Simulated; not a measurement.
**fluorite-structured CmCl2**

Method: PBE, scalar-relativistic; collinear spin; PAW, 420 eV, Γ-centred 8×8×8 mesh, 0.05 eV Gaussian smearing; PAW files: the program's generated set soft_2.

```
Cm Cl
1.0
     0.00000    3.41383    3.41383
     3.41383    0.00000    3.41383
     3.41383    3.41383    0.00000
Cm Cl
1 2
Direct
  0.00000 0.00000 0.00000
  0.25000 0.25000 0.25000
  0.75000 0.75000 0.75000
```

The cell came from substitution into a structure type; whether the compound takes it is for experiment to say.

Magnetic state: ferromagnetic, site spin moments Cm 6.19 μB.

The geometry was relaxed with PBE and stays fixed; the gap of the first row includes a band path, the others are on their meshes. A negative pressure means that the level wants a smaller cell.

| level | k-mesh | gap (eV) | P (GPa) | largest spin moment (μB) | f electrons (Löwdin) |
| --- | --- | --- | --- | --- | --- |
| PBE | 8×8×8 | metal | 0.0 | 6.19 | 7.67 |

(1) Give the gap, the largest spin moment and the pressure for PBEsol (8×8×8).

(2) And under LDA (8×8×8): gap, the largest spin moment, pressure?

Answers:

(1) Gap zero (metallic), pressure -3.2 GPa, largest spin moment 6.20 μB.

(2) Gap zero (metallic), pressure -5.4 GPa, largest spin moment 6.15 μB.

**Reading the ladder.**

To first order a pressure P at this geometry moves the equilibrium volume by ΔV/V ≈ P/B0, with B0 = 34 GPa from PBE's equation of state: PBEsol −3.22/33.7 = −9.6 %, about 24.0 Å³/atom (from 26.52). These are estimates, not relaxations, and those over 6 % overshoot where the cell shrinks, since it stiffens.

The pressures rise from LDA over PBEsol to PBE. The gradient terms favour an uneven density and so weaken the binding; PBEsol's are smaller than PBE's, and LDA has none.

No row holds spin–orbit coupling, which matters for elements this heavy.

Without a U or exact exchange the f states pile up at the Fermi level, so the metal found here may be the functional's error.

Pressures are a third of the stress tensor's trace.

A lower state of the open shells can't be excluded.

Run times: 10 of the runs behind this (inputs of 3 atoms) took 4.6 s to 2.5 min of wall time each (median 31 s), on 2 threads of Arm Neoverse V1. Of these: PBEsol single point, 4.6 s; LDA single point, 4.8 s; PBE single point (7 runs), 6.5 s to 2.5 min each. Launch command: `dft run input.yaml --threads 2 --pin off --max-ram 3072MiB --backend cpu --events-out ev --progress --plain --runs-dir out`. The times give a sense of scale, and aren't a controlled comparison. The hosts were shared, and the program was a development build.
